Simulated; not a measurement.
According to PBE in a plane-wave PAW code, NbIr₃ in the Cu3Au type structure (Pm-3m) relaxes to a = 3.921 Å. Ir has 12 nearest neighbours from 2.77 Å (cuboctahedral). Its formation energy from the elements is -0.62 eV/atom, with no fitted shifts.

Electronic character: metallic (no gap).

An equation-of-state fit gives a bulk modulus of 314 GPa.

The workflow started from an entry of the Crystallography Open Database (COD). Its standing as an ambient phase is unchecked. Symmetry was held in the PBE relaxation; whether a distortion lowers the energy is not shown. No spin polarisation was allowed. The references are the lowest solids computed at this level, not always the standard phases. Scalar-relativistic: spin–orbit coupling is off unless named, which matters more the heavier the elements.

Potentials: the later of the program's two PAW sets.
